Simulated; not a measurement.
Sc in space group P6_222 (No. 180; Sc on 3c) at seven volumes, the unnamed program at the LDA level (PAW), shape and atoms relaxed at each. One row is withheld.

```
V (Å³/atom)  P (GPa)
-----------  -------
20.417          6.15
21.091          3.83
21.764             ?
22.437          0.00
23.110         -1.59
23.783         -2.98
24.456         -4.23
```

Question: Fit the shown pressures and predict the withheld one.

Answer: P = (3/2)B₀(x^(7/2) − x^(5/2))[1 + (3/4)(B′ − 4)(x − 1)] with x = (V₀/V)^(2/3). Least squares on the six rows gives V₀ = 22.437 Å³/atom, B₀ = 56.3 GPa, B′ = 3.16. At V = 21.764, x = 1.0205 and P = 1.80 GPa. The run itself gave 1.79 GPa.

The workflow started from a Materials Project entry (that database holds measured and hypothetical structures alike); the Crystallography Open Database copy checked does not list it. It is not the phase usual at ambient conditions (space group No. 194). Symmetry was held in the LDA relaxation. At this level the phase is dynamically unstable (imaginary phonons). No spin polarisation was allowed.

Potentials: the later of the program's two PAW sets.
